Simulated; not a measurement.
Sb2Pt (Pa-3), relaxed and computed with several functionals (plane waves, PAW).

```
functional       a (Å)    gap (eV)  B₀ by P(V) fit (GPa)
----------  ----------  ----------  --------------------
LDA         (withheld)           –            (withheld)
r²SCAN           6.503        0.10                   117
HSE06            6.464        0.11                   125
```

Question: Some entries are withheld; supply them.

Answer: 
- LDA, a (Å): 6.421
- LDA, B₀ by P(V) fit (GPa): 127

All cells were relaxed under the symmetry of their starts (and spin orders); stability against distortions was not tested throughout. Rows with no word on spin ran without spin polarisation. Spin–orbit coupling is left out wherever it is not named. HSE06 ran on a 3×3×3 k-mesh (LDA and r²SCAN: 7×7×7), and its band edges were not searched for beyond the mesh and a coarse band path, so its small gap is rough. The r²SCAN gap is read off the k-mesh alone and is an upper bound; no gap is given for LDA.

Potentials: the later of the program's two PAW sets.

The program is a plane-wave DFT code.
